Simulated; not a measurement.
A starting guess for CaScHO2:

```xyz
5
Lattice="4.1610 0.0000 0.0000 0.0000 4.1610 0.0000 0.0000 0.0000 3.8857" Properties=species:S:1:pos:R:3 pbc="T T T"
Ca     2.0805     2.0805     1.9428
Sc     0.0000     0.0000     0.0000
O      2.0805     0.0000     0.0000
O      0.0000     2.0805     0.0000
H      0.0000     0.0000     1.9428
```

Question: What pressure does the unnamed program at the r²SCAN level (PAW) find here?

Answer: -8.7 GPa.

Question: Cell and atoms are relaxed under the start's symmetry. What changes?

Answer: The volume shrinks by 8.7 % and the energy changes by -34 meV/atom; space group P4/mmm. Structure at the end of this first relaxation, on a coarse k-mesh:
```xyz
5
Lattice="4.0694 0.0000 0.0000 0.0000 4.0694 0.0000 0.0000 0.0000 3.7099" Properties=species:S:1:pos:R:3 pbc="T T T"
Ca     2.0347     2.0347     1.8549
Sc     0.0000     0.0000     0.0000
O      2.0347     0.0000     0.0000
O      0.0000     2.0347     0.0000
H      0.0000     0.0000     1.8549
```

The start of the workflow was typed in or built on a structure type; neither database checked (COD, Materials Project) lists it. Its standing as an ambient phase is unchecked. The r²SCAN relaxation kept the symmetry of its start; its stability against distortions is not shown here. The run is not spin-polarised.

Potentials: the earlier of the program's two PAW sets. The files were generated under PBE; for other functionals the program regenerates the frozen cores, and for LDA and PBEsol the local potential too.
